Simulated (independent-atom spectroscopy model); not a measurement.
Calculated core-loss signals from Born partial cross sections, each subshell integrated from its own tabulated edge; fine structure, white lines and giant resonances are missing. Listed are K, p, d and f edges from 35 to 3200 eV; where a pair is split by more than 0.35 of the window only the lower edge is given, and overlap of windows is ignored. Conditions: 100 keV beam, collection semi-angle 50 mrad, window 100 eV.

**Question.** Which composition gives this spectrum?

```
edge (eV)  relative intensity
       99               100.0
      454                 4.5
     1839                0.12
```

In this model the signal per atom, relative to the largest, is 1.00 for the peak at 99, 0.0896 for the peak at 454.

A. Ti₅Si₃
B. Ti₃Si
C. TiSi
D. TiSi₂

**Answer.** D. Assignments: 99 Si L2,3, 454 Ti L2,3, 1839 Si K. Intensity over signal per atom gives Si 100.0/1.00 ≈ 100, Ti 4.5/0.0896 ≈ 50, in the ratio 2 : 1.
